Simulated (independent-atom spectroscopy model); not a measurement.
## X-ray reflectivity of SiO₂ / SiC / Be / Rh / GaN

Simulated: specular X-ray reflectivity by Parratt recursion with Névot-Croce roughness and Henke factors; no beam divergence or background; θ is the grazing angle of incidence, not 2θ. Photon energy 17479.3 eV; layers from the top.

| layer | density (g/cm³) | thickness (nm) | roughness of its top (nm) |
| --- | --- | --- | --- |
| SiO₂ | 1.97 | 6.21 | 0.36 |
| SiC | 3.05 | 1.92 | 0.28 |
| Be | 1.77 | 23.9 | 0.15 |
| Rh | 11.8 | 5.25 | 0.57 |
| GaN | 6.15 | substrate | 0.95 |

```tsv
θ (°)	log₁₀ R
0.06	0.00
0.07	0.00
0.08	0.00
0.09	-0.01
0.1	-0.03
0.11	-0.01
0.12	-0.01
0.13	-0.02
0.14	-0.04
0.15	-0.05
0.16	-0.07
0.17	-0.14
0.18	-0.24
0.19	-0.38
0.2	-0.48
0.21	-0.51
0.22	-0.56
0.23	-0.66
0.24	-0.78
0.25	-0.86
0.26	-0.93
0.27	-1.04
0.28	-1.22
0.29	-1.39
0.3	-1.44
0.31	-1.41
0.32	-1.44
0.33	-1.59
0.34	-1.90
0.35	-2.36
0.36	-2.48
0.37	-2.24
0.38	-2.12
0.39	-2.17
0.4	-2.37
0.41	-2.74
0.42	-3.37
0.43	-3.96
0.44	-3.33
0.45	-3.00
```

The reflectivity stays below one half from 0.19° on. Away from its ends the grid shows 3 minima deeper than 0.02 in log₁₀ R, and log₁₀ R is -3.0 at 0.45°.
